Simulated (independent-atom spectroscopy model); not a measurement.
# PH₄I: neutron scattering length density

Material: PH₄I, density 2.858 g/cm³ (from a DFT-relaxed cell). Calculated from tabulated bound coherent scattering lengths (real part) and cross sections, with absorption scaled as 1/v; nuclear scattering only.

Wavelength 1.798 Å, hydrogen as deuterium at the same cell volume (the density given is that of the natural compound).

```
Scattering length density                                : 3.94 × 10⁻⁶ Å⁻²
Critical q                                               : 0.0141 Å⁻¹
Absorption coefficient                                   : 0.0672 cm⁻¹
Incoherent coefficient                                   : 0.0905 cm⁻¹
N × coherent cross section (no crystal structure)        : 0.310 cm⁻¹
1/e length, absorption and incoherent                    : 63.4 mm
X-ray scattering length density at Cu Kα (rₑNΣf₁, Henke) : 21.6 × 10⁻⁶ Å⁻²
```
